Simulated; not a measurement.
W2NO2:
```yaml
crystal:
  lattice:
    - [2.84789, 0.00000, 0.00000]
    - [-1.42394, 2.46634, 0.00000]
    - [0.00000, 0.00000, 37.00000]
  atoms:
    - { symbol: O, position: [0.00000, 0.00000, 0.42897] }
    - { symbol: W, position: [0.66667, 0.33333, 0.46130] }
    - { symbol: N, position: [0.00000, 0.00000, 0.50000] }
    - { symbol: W, position: [0.33333, 0.66667, 0.53870] }
    - { symbol: O, position: [0.00000, 0.00000, 0.57103] }
```
The layer is periodic in x and y and isolated along z.

In-plane strain on the r²SCAN+D4-relaxed layer, atoms relaxed; r²SCAN+D4 in a plane-wave PAW code. Strained cells keep their symmetry and size, so buckling under compression is not allowed; words on stability below refer to the unstrained layer.

```json
[
 {"strain x / y (%)": "-4 / -4", "ΔE (meV/atom)": "83.7", "tension xx (N/m)": "-26.25", "tension yy (N/m)": "-26.25", "thickness (Å)": "5.43", "work function (eV)": "5.46"},
 {"strain x / y (%)": "-2 / -2", "ΔE (meV/atom)": "19.4", "tension xx (N/m)": "-11.84", "tension yy (N/m)": "-11.84", "thickness (Å)": "5.34", "work function (eV)": "5.25"},
 {"strain x / y (%)": "-1 / 0", "ΔE (meV/atom)": "…", "tension xx (N/m)": "…", "tension yy (N/m)": "…", "thickness (Å)": "…", "work function (eV)": "…"},
 {"strain x / y (%)": "0 / 0", "ΔE (meV/atom)": "0.0", "tension xx (N/m)": "0.00", "tension yy (N/m)": "0.00", "thickness (Å)": "5.26", "work function (eV)": "5.14"},
 {"strain x / y (%)": "1 / 0", "ΔE (meV/atom)": "…", "tension xx (N/m)": "…", "tension yy (N/m)": "…", "thickness (Å)": "…", "work function (eV)": "…"},
 {"strain x / y (%)": "2 / 2", "ΔE (meV/atom)": "19.1", "tension xx (N/m)": "10.58", "tension yy (N/m)": "10.58", "thickness (Å)": "5.18", "work function (eV)": "5.16"},
 {"strain x / y (%)": "4 / 4", "ΔE (meV/atom)": "74.1", "tension xx (N/m)": "19.50", "tension yy (N/m)": "19.50", "thickness (Å)": "5.12", "work function (eV)": "5.23"}
]
```

**Question.** Fill in the missing entries.

**Answer.** 
- -1 / 0, ΔE (meV/atom): 1.8
- -1 / 0, tension xx (N/m): -4.07
- -1 / 0, tension yy (N/m): -1.32
- -1 / 0, thickness (Å): 5.28
- -1 / 0, work function (eV): 5.16
- 1 / 0, ΔE (meV/atom): 1.8
- 1 / 0, tension xx (N/m): 4.06
- 1 / 0, tension yy (N/m): 1.36
- 1 / 0, thickness (Å): 5.24
- 1 / 0, work function (eV): 5.14

Space group P-3m1 (M2XT2 MXene (hcp sites)-type). The layer was typed in or built on a layer type; whether it exists free-standing was not checked. The r²SCAN+D4 relaxation kept the symmetry of its start; its stability against distortions is not shown here. The workflow began spin-polarised and lost its moments. No Hubbard U is applied. Scalar-relativistic: spin–orbit coupling is off unless named, which matters more the heavier the elements.

Potentials: the later of the program's two PAW sets.
